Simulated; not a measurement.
TaRu (CsCl type, Pm-3m) under volume change, the unnamed program at the PBE level (PAW), scaled uniformly.

| V (Å³/atom) | E − E(relaxed) (meV/atom) | P (GPa) |
|---|---|---|
| 14.539 | 119.7 | 29.00 |
| 15.018 | 50.2 | 17.74 |
| 15.497 | 11.9 | 8.16 |
| 15.977 | 0.0 | 0.00 |
| 16.456 | … | … |
| 16.935 | … | … |
| 17.415 | 86.7 | -17.88 |

Task: What belongs in the gaps?

Result: 
- 16.935, E − E(relaxed) (meV/atom): 40.5
- 16.935, P (GPa): -12.85
- 16.456, E − E(relaxed) (meV/atom): 10.7
- 16.456, P (GPa): -6.95

Task: What does a third-order Birch–Murnaghan fit give for V₀, B₀ and B′?

Result: V₀ = 15.98 Å³/atom, B₀ = 250 GPa, B′ = 4.4.

The first step of the workflow began from a Materials Project structure, measured or hypothetical; the Crystallography Open Database files this formula in space group No. 221, but the cells were not matched. Whether it is the stable phase at ambient conditions was not checked. The PBE relaxation kept the symmetry of its start. At this level the phase is mechanically unstable. The run is not spin-polarised. Spin–orbit coupling is left out wherever it is not named.

Potentials: the later of the program's two PAW sets.
